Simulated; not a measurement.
Cr$_{2}$OTe$_{2}$:
```xyz
5
Lattice="3.9594 0.0000 0.0000 0.0000 3.9594 0.0000 0.0000 0.0000 34.0000" Properties=species:S:1:pos:R:3 pbc="T T F"
O      0.0000     0.0000    17.0000
Cr     0.0000     1.9797    17.0000
Cr     1.9797     0.0000    17.0000
Te     1.9797     1.9797    18.9096
Te     1.9797     1.9797    15.0904
```
The run is spin-polarised.
Free-standing layer in the xy plane with vacuum along z and no interaction between images.

Relaxed with PBE.

All from the unnamed program at the PBE level (PAW), unless another level is named. Give the net moment.

0.00 μB per atom.

Predict the magnetic order.

antiferromagnetic.

Space group P4/mmm (V2Se2O-type). The layer was typed in or built on a layer type; whether it exists free-standing was not checked. The PBE relaxation kept the symmetry of its start, as lowered by the spin order; whether a distortion lowers the energy is not shown. The final state is antiferromagnetic, chosen from 3 collinear starts compared on coarse meshes (ties went to the first, and starts can fall back to one state), not a proven ground state. No Hubbard U is applied. Scalar-relativistic: spin–orbit coupling is off unless named, which matters more the heavier the elements.

Potentials: the later of the program's two PAW sets.
